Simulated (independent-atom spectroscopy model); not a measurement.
# X-ray reflectivity of In / MgF₂ / BN / GaAs

Simulated: specular X-ray reflectivity by Parratt recursion with Névot-Croce roughness and Henke factors; no beam divergence or background; θ is the grazing angle of incidence, not 2θ. Photon energy 8047.8 eV; layers from the top.

| layer | density (g/cm³) | thickness (nm) | roughness of its top (nm) |
| --- | --- | --- | --- |
| In | 6.76 | 4.29 | 0.25 |
| MgF₂ | 2.93 | 32.5 | 0.45 |
| BN | 1.92 | 1.89 | 0.57 |
| GaAs | 5.32 | substrate | 0.63 |

(θ (°), log₁₀ R): (0.080, -0.02), (0.110, -0.03), (0.140, -0.04), (0.170, -0.05), (0.200, -0.07), (0.230, -0.10), (0.260, -1.24), (0.290, -0.27), (0.320, -0.36), (0.350, -0.77), (0.380, -1.10), (0.410, -0.81), (0.440, -1.13), (0.470, -1.43), (0.500, -1.15), (0.530, -1.30), (0.560, -1.75), (0.590, -1.60), (0.620, -1.51), (0.650, -1.84), (0.680, -2.17), (0.710, -1.89), (0.740, -1.94), (0.770, -2.43), (0.800, -2.56), (0.830, -2.27), (0.860, -2.45), (0.890, -3.19), (0.920, -2.94), (0.950, -2.72), (0.980, -3.12), (1.010, -4.20), (1.040, -3.22), (1.070, -3.21), (1.100, -4.12), (1.130, -3.77), (1.160, -3.30), (1.190, -3.56), (1.220, -4.26), (1.250, -3.47), (1.280, -3.31), (1.310, -3.64), (1.340, -3.83), (1.370, -3.40), (1.400, -3.36), (1.430, -3.66), (1.460, -3.72), (1.490, -3.45), (1.520, -3.47), (1.550, -3.75)

The reflectivity stays below one half from 0.32° on. Away from its ends the grid shows 12 minima deeper than 0.02 in log₁₀ R, and log₁₀ R is -3.7 at 1.55°. Above the critical angle this step would barely resolve the fastest fringes.
